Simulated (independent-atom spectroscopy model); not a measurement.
Simulated: angle-resolved photoelectron peak ratio of a uniform film on a substrate, with effective attenuation lengths from TPP-2M inelastic mean free paths (nominal band gaps) corrected for elastic scattering by the single-scattering albedo, Dirac-Hartree-Slater cross sections, magic-angle geometry in the dipole approximation. Angles are from the surface normal. Film Bi₂Se₃ (6.51 g/cm³) on GaN (6.15 g/cm³), photon energy 1486.7 eV, peaks Bi 4f7/2 (film) and Ga 2p3/2 (substrate).

Attenuation lengths: 2.28 nm for the film peak in the film, 0.886 nm for the substrate peak in the film and 0.707 nm in the substrate.

Question: The model is R = R∞·[1 − exp(−d/(L_f cos θ))]/exp(−d/(L_s cos θ)), with L_f and L_s the lengths of the film and substrate peaks in the film, and R∞ = 0.5640 the ratio of the two bulk signals. How thick is the film?

```
emission angle (°)  film/substrate ratio
                 0                 0.507
                10                 0.522
                20                 0.569
                30                 0.666
                40                 0.854
                45                  1.01
                50                  1.26
                55                  1.65
```

Answer: d = 0.90 nm. At normal emission 1 − exp(−d/L_f) = 0.326 and exp(−d/L_s) = 0.362, which gives R ≈ 0.507.
